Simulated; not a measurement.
Data:

KNbO₃ (space group R3m)

```cif
data_K3Nb3O9
_chemical_formula_sum 'K3 Nb3 O9'
_space_group_name_H-M_alt 'R3m :H'
_space_group_IT_number 160
_space_group_name_Hall 'R 3 -2"'
_cell_length_a 5.73697
_cell_length_b 5.73697
_cell_length_c 7.06435
_cell_angle_alpha 90.000
_cell_angle_beta 90.000
_cell_angle_gamma 120.000
loop_
_atom_site_label
_atom_site_type_symbol
_atom_site_symmetry_multiplicity
_atom_site_Wyckoff_symbol
_atom_site_fract_x
_atom_site_fract_y
_atom_site_fract_z
_atom_site_occupancy
K1 K 3 a 0.00000 0.00000 0.98756 1
Nb1 Nb 3 a 0.00000 0.00000 0.50092 1
O1 O 9 b 0.16854 0.33707 0.30166 1
```
(The calculation used a cell of 5 atoms; values per cell refer to that cell.)

The volume is varied about the relaxed value V₀ at fixed cell shape. The atoms relax within the cell's symmetry.

Calculation: PBE (plane waves to 420 eV, PAW, scalar-relativistic). k mesh 8×8×8 (Γ-centred), Fermi-Dirac smearing 0.05 eV. The energy includes the smearing's −TS. Compression counts positive. With the shape held, the modulus is that of even scaling; a crystal free to change shape is softer. KNbO3 is run without spin polarisation. KNbO3 was relaxed with its symmetry unable to fall. The starting structure comes from the Materials Project. R3m is the low-temperature ferroelectric phase of KNbO3; at room temperature the crystal is orthorhombic (space group No. 38), and the tetragonal phase (No. 99) appears on heating. ΔE is measured from the relaxed starting cell.

The scan covers V/V₀ from 0.840 to 1.160 in 13 points.

Problem. What is the fitted pressure derivative B₀′?

Solution. 8.6.

Problem. What bulk modulus at fixed cell shape B₀ follows from a third-order Birch-Murnaghan fit?

Solution. 101 GPa.

(Under strain, the slope of the energy per volume gives the stress and its curvature an elastic modulus.)
